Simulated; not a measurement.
Input deck for the program, then the block of the output on the nuclei.

The start is a COD entry.

```yaml
crystal:
  lattice:
    - [11.345, 0.0, 0.0]
    - [0.0, 3.994, 0.0]
    - [0.0, 0.0, 11.193]
  atoms:
    - { symbol: Bi, position: [0.4835, 0.25, 0.3257] }
    - { symbol: Bi, position: [0.0165, 0.75, 0.8257] }
    - { symbol: Bi, position: [0.9835, 0.25, 0.1743] }
    - { symbol: Bi, position: [0.5165, 0.75, 0.6743] }
    - { symbol: Bi, position: [0.3407, 0.75, 0.0339] }
    - { symbol: Bi, position: [0.1593, 0.25, 0.5339] }
    - { symbol: Bi, position: [0.8407, 0.75, 0.4661] }
    - { symbol: Bi, position: [0.6593, 0.25, 0.9661] }
    - { symbol: S, position: [0.2835, 0.25, 0.1943] }
    - { symbol: S, position: [0.2165, 0.75, 0.6943] }
    - { symbol: S, position: [0.7835, 0.25, 0.3057] }
    - { symbol: S, position: [0.7165, 0.75, 0.8057] }
    - { symbol: S, position: [0.5495, 0.75, 0.1286] }
    - { symbol: S, position: [0.9505, 0.25, 0.6286] }
    - { symbol: S, position: [0.0495, 0.75, 0.3714] }
    - { symbol: S, position: [0.4505, 0.25, 0.8714] }
    - { symbol: S, position: [0.3767, 0.75, 0.4414] }
    - { symbol: S, position: [0.1233, 0.25, 0.9414] }
    - { symbol: S, position: [0.8767, 0.75, 0.0586] }
    - { symbol: S, position: [0.6233, 0.25, 0.5586] }
kpoints:
  mp_grid: { grid: [3, 7, 3] }
scf:
  occupations: { method: fermi_dirac, width: 0.02 }
hamiltonian:
  xc: pbe
  pseudopotentials: { kind: paw }
output:
  forces: true
  stress: true
  populations: true
  efg:
    quadrupole_moments_barn: { Bi: -0.516, S: -0.0694 }
    contact_densities: true
  write_density: true
  write_potential: true
  elf: true
  volumetric_format: npy
relax:
  f_tol: 0.02
  max_steps: 60
```

```sh
dft run input.yaml --threads 2 --pin off --max-ram 5120MiB --backend cpu --events-out ev --progress --plain --runs-dir out
```

The run relaxes the ions first, and the block belongs to the relaxed positions.

Of the output, the block on the nuclei alone is shown; the set-up, the SCF iterations, energies, forces and stress are cut. One atom of each set with nearly equal values is shown.

```
--- PAW observables at the nuclei: V_zz in 10²¹ V/m², potentials from the cell's mean, atoms counted from 1 ---
  atom   1  Bi V_zz =    +7.663974   η = 0.9928   by run symmetry: allowed   C_q = -95.6221 MHz
            electrostatic potential = -17827.607761 V   contact ρ = 17906698.096915 e/Å³
  atom   5  Bi V_zz =   -19.517752   η = 0.0829   by run symmetry: allowed   C_q = +243.5196 MHz
            electrostatic potential = -17827.624240 V   contact ρ = 17906673.117041 e/Å³
  atom   9  S  V_zz =    -2.674972   η = 0.3375   by run symmetry: allowed   C_q = +4.4888 MHz
            electrostatic potential = -1635.847166 V   contact ρ = 19771.384087 e/Å³
  atom  13  S  V_zz =    +4.242280   η = 0.9366   by run symmetry: allowed   C_q = -7.1189 MHz
            electrostatic potential = -1635.811346 V   contact ρ = 19770.720034 e/Å³
  atom  17  S  V_zz =    -8.902411   η = 0.1608   by run symmetry: allowed   C_q = +14.9390 MHz
            electrostatic potential = -1635.933518 V   contact ρ = 19770.895373 e/Å³
```

The relaxation (5 steps) took 4.3 min of wall time (8.3 min of CPU time) and 1.5 GiB at its peak, on 2 threads of Intel Xeon Processor @ 2.50GHz (Skylake/Cascade Lake) (x86_64; 62 cores open to the job, memory cap 5.0 GiB, no GPU), a shared host with a load of 0.8 a core.

Spin–orbit coupling is left out, which by the program's warning shifts gradients at and beside heavy atoms such as Bi by some per cent, and by up to a factor of two.
